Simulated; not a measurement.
# Relaxing SrLi

Theory: DFT PBEsol, scalar-relativistic, plane waves, PAW. Settings: 420 eV cutoff, 12×12×12 k-mesh, Gaussian smearing of 0.10 eV, no spin polarisation.

What was changed in SrTl: Tl → Li on all its sites, cell and atoms relaxed.

Command:

```bash
dft run input.yaml --threads 1 --pin off --max-ram 2560MiB --backend cpu --events-out ev --progress --plain --runs-dir out
```

Input:

```yaml
crystal:
  lattice:
    - [3.8805760445, 0.0, 0.0]
    - [0.0, 3.8805760445, 0.0]
    - [0.0, 0.0, 3.8805760445]
  atoms:
    - { symbol: Sr, position: [0.0, 0.0, 0.0] }
    - { symbol: Li, position: [0.5, 0.5, 0.5] }
basis:
  ecutwfc: 420
kpoints:
  mp_grid: { grid: [12, 12, 12] }
hamiltonian:
  xc: pbesol
scf:
  occupations: { method: gaussian, width: 0.1 }
output:
  forces: true
  stress: true
  eigenvalues: true
relax:
  adjacent_minimum: "off"
  f_tol: 0.01
  max_steps: 60
  cell: { stress_tol: 0.1 }
```

F is the free energy. Steps run on the plane waves of an earlier cell, but the last one, and at times one on the way, on a freshly chosen basis, so a repeated geometry can differ a little in energy.

Steps:

```
step F − F(1) (eV) largest force component (eV/Å) V (Å³/atom) P (GPa)
   1         0.0000                           0.000       29.219     4.17
   2        -0.1446                           0.000       33.703     1.27
   3        -0.1664                           0.000       36.117     0.23
   4        -0.1672                           0.000       36.697     0.02
   5        -0.1676                           0.000       36.697     0.02
```

Relaxed structure:

```yaml
crystal:
  lattice:
    - [4.18686, 0.00000, 0.00000]
    - [0.00000, 4.18686, 0.00000]
    - [0.00000, 0.00000, 4.18686]
  atoms:
    - { symbol: Sr, position: [0.00000, 0.00000, 0.00000] }
    - { symbol: Li, position: [0.50000, 0.50000, 0.50000] }
```

It takes space group Pm-3m (No. 221, cubic). The conventional cell has a = 4.187 Å, b = 4.187 Å, c = 4.187 Å, α = 90.00°, β = 90.00°, γ = 90.00°. Sr (site symmetry m-3m) is surrounded by 8 Li at 3.63 Å. Around Li (site symmetry m-3m) lie 8 Sr at 3.63 Å.

The run converged. Time: 19 s on 1 thread of Arm Neoverse V1 (shared host), peak memory 0.36 GiB.